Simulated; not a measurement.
A starting guess for C:

```yaml
crystal:
  lattice:
    - [2.56000, 0.00000, 0.00000]
    - [0.00000, 2.56000, 0.00000]
    - [0.00000, 0.00000, 5.98000]
  atoms:
    - { symbol: C, position: [0.00000, 0.00000, 0.75000] }
    - { symbol: C, position: [0.00000, 0.00000, 0.25000] }
    - { symbol: C, position: [0.50000, 0.00000, 0.88712] }
    - { symbol: C, position: [0.50000, 0.00000, 0.11288] }
    - { symbol: C, position: [0.00000, 0.50000, 0.38712] }
    - { symbol: C, position: [0.00000, 0.50000, 0.61288] }
```

### Question
What pressure and largest force component does DFT-PBEsol with PAW potentials find here?

### Answer
3.4 GPa and 0.58 eV/Å.

### Question
Cell and atoms are relaxed under the start's symmetry. What changes?

### Answer
The volume grows by 1.3 % and the energy changes by -2 meV/atom; space group P4_2/mmc. Structure at the end of this first relaxation, on a coarse k-mesh:
```yaml
crystal:
  lattice:
    - [2.57725, 0.00000, 0.00000]
    - [0.00000, 2.57725, 0.00000]
    - [0.00000, 0.00000, 5.97621]
  atoms:
    - { symbol: C, position: [0.00000, 0.00000, 0.75000] }
    - { symbol: C, position: [0.00000, 0.00000, 0.25000] }
    - { symbol: C, position: [0.50000, 0.00000, 0.88770] }
    - { symbol: C, position: [0.50000, 0.00000, 0.11230] }
    - { symbol: C, position: [0.00000, 0.50000, 0.38770] }
    - { symbol: C, position: [0.00000, 0.50000, 0.61230] }
```

The start of the workflow was typed in or built on a structure type; neither database checked (COD, Materials Project) lists it. It is not the phase usual at ambient conditions (space group No. 194, 227). The PBEsol relaxation kept the symmetry of its start; whether a distortion lowers the energy is not shown.

Potentials: the earlier of the program's two PAW sets. The files were generated under PBE; for other functionals the program regenerates the frozen cores, and for LDA and PBEsol the local potential too.
